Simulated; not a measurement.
A plane-wave DFT run (scalar-relativistic PAW potentials unless the input names others): input and command.

```yaml
crystal:
  lattice:
    - [3.8679403874, 0.0, 0.0]
    - [-1.9339701937, 3.3497346358, 0.0]
    - [0.0, 0.0, 18.5411902326]
  atoms:
    - { symbol: Si, position: [0.249983589, 0.750016411, 0.0041051833] }
    - { symbol: Si, position: [-0.0833341262, 1.0833341262, 0.0500771119] }
    - { symbol: Si, position: [-0.0831122751, 1.0831122751, 0.1784901636] }
    - { symbol: Si, position: [-0.4164347537, 1.4164347537, 0.220502579] }
    - { symbol: Si, position: [-0.4164017431, 1.4164017431, 0.3485160748] }
    - { symbol: Si, position: [-0.7497496909, 1.7497496909, 0.3905187718] }
    - { symbol: Si, position: [-0.0833309636, 2.0833309636, 0.5649084908] }
    - { symbol: Si, position: [0.2500177668, 1.7499822332, 0.5189449609] }
    - { symbol: "Y", position: [-0.4168823743, 1.4168823743, 0.6788208966] }
    - { symbol: Si, position: [-0.0835942262, 2.0835942262, 0.7912338058] }
    - { symbol: Si, position: [0.2497400155, 1.7502599845, 0.7777808506] }
    - { symbol: "Y", position: [-0.4169012184, 1.4169012184, 0.8901935408] }
basis:
  ecutwfc: 420
kpoints:
  mp_grid: { grid: [9, 9, 2] }
hamiltonian:
  xc: pbe
scf:
  occupations: { method: fermi_dirac, width: 0.3 }
  n_extra_bands: 0
  max_iter: 80
output:
  forces: true
  eigenvalues: true
  stress: true
```

```bash
dft run input.yaml --threads 4 --pin off --max-ram 8192MiB --backend cpu --events-out ev --progress --plain --runs-dir out
```

Task: Will this input run?

Result: The program refuses it, because of too few bands (scf.n_extra_bands: not typed → 0). Also changed, but not at fault: scf.occupations: {"method": "gaussian", "width": 0.1} → {"method": "fermi_dirac", "width": 0.3}. With the sound run's settings it is accepted.

Abridged log:
```
Error: inconsistent input (scf.n_extra_bands, scf.occupations.method): n_bands = 31 leaves no empty band above the 31 bands per channel that the deck's 62 electrons occupy, and the occupations search for the Fermi level (a smearing at a finite width, or tetrahedra): a level found among occupied bands alone can fill a metal as an insulator; raise scf.n_extra_bands until at least 32 bands are solved (omitted, it auto-derives to 48) (see scf.n_extra_bands in the input reference)
```